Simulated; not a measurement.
# NaTe4 and its competing phases

Level of theory: DFT PBE+D3(BJ), scalar-relativistic, plane waves, PAW. Settings: cutoff 420 eV, Γ-centred meshes spaced at most about 0.3 Å⁻¹, and about 0.25 Å⁻¹ or finer for metals (2π included), Gaussian smearing. No spin polarisation.

Energies over the elements count from the elements' standard structures at the same level, with no fitted energy shifts.

These are static total energies at zero pressure. Spin–orbit coupling, which can matter for Te, is left out. In NaTe4 P4/mmm an odd number of electrons in the primitive cell allows no gap without spin; a larger cell or a magnetic state could open one.

The competitors are the elements and 2 reference phases of this chemical system (from databases or known types: Na2Te, NaTe3), relaxed at the same level; other known phases may be missing.

The candidate was reached from: Na between sheets of the Te type, stage 1.

```xyz
5
Lattice="6.1627 0.0000 0.0000 0.0000 6.1627 0.0000 0.0000 0.0000 4.5367" Properties=species:S:1:pos:R:3 pbc="T T T"
Na    0.0000    0.0000    2.2684
Te    1.6065    4.5562    0.0000
Te    1.6065    1.6065    0.0000
Te    4.5562    4.5562    0.0000
Te    4.5562    1.6065    0.0000
```

Question: Is it stable, and against what?

Answer: Not stable. Its formation energy is -0.145 eV/atom. The lowest competing mixture at this composition is this:

```json
{"phase": "Te", "space group": "-", "source": "element", "share of atoms": "0.2000", "ΔE_f (eV/atom)": "0.000"}
{"phase": "NaTe3", "space group": "P-3c1 (No. 165)", "source": "Materials Project", "share of atoms": "0.8000", "ΔE_f (eV/atom)": "-0.387"}
```

The mixture lies at -0.310 eV/atom, and the candidate lies 165 meV/atom above it (164 meV/atom from unrounded values). The candidate matches no cell in the subsets of the Crystallography Open Database and the Materials Project at hand. It is metastable at best. Whether it is a true minimum wasn't tested by phonons. It holds Te–Te units of three or more atoms (shortest 2.95 Å).
